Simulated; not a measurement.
### Question
Li (fcc (Cu type), space group No. 225) is relaxed with the unnamed program at the PBEsol level (PAW). What lattice parameters of the conventional cell result?

### Answer
a = 4.322 Å.

Space group Fm-3m (fcc (Cu type)). The first step of the workflow began from a Materials Project structure, measured or hypothetical; the Crystallography Open Database files this formula in space group No. 225, but the cells were not matched. It is not the phase usual at ambient conditions (space group No. 229). The cell was relaxed with PBEsol under the symmetry of its start; phonons on a q-mesh show no instability.

Potentials: the later of the program's two PAW sets.
